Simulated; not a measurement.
The relaxed structure here is a generated cell of WSe2: the first start was made by placing the elements on the sites of a structure type, and the end was not matched to a known phase here, so it may be hypothetical. Known forms of WSe2 include space group No. 194.

A relaxed structure of WSe2. All values below come from r2SCAN (plane waves to 500 eV, PAW, scalar-relativistic).

```
CELL_PARAMETERS angstrom
     -2.50930     2.50930     4.84983
      2.50930    -2.50930     4.84983
      2.50930     2.50930    -4.84983
ATOMIC_POSITIONS crystal
  Se 0.26432 0.26432 0.00000
  Se 0.48568 0.98568 0.50000
  Se 0.73568 0.73568 0.00000
  Se 0.01432 0.51432 0.50000
  W  0.75000 0.25000 0.50000
  W  0.00000 0.00000 0.00000
```

Question: Find the space group and the Wyckoff positions (tolerance 0.01 Å).

Answer: Space group I4₁/amd, origin choice 1 (No. 141); a = b = 5.0186 Å, c = 9.6997 Å, α = β = γ = 90.00°

```
atom  site  symmetry       x       y       z
----  ----  --------  ------  ------  ------
Se      8e      2mm.  0.0000  0.0000  0.2643
W       4a      -4m2  0.0000  0.0000  0.0000
```

This is the anatase type.

Question: Give the shortest distances between elements (the closest pairs, up to four, under 3.6 Å).

Answer: Se–W 2.51 Å; Se–Se 3.30 Å; W–W 3.49 Å.

- Volume per atom: 20.36 Å³
- Density: 9.29 g/cm³
- Band gap: no gap (metallic)
- Density of states at the Fermi level: about 0.61 states/eV/atom (0.05 eV Fermi–Dirac broadening, 13×13×13 k-mesh)

The calculation was run without spin polarisation, so magnetic order was not tested.

The run could not lose the symmetry of its start, so the end can be a saddle point.
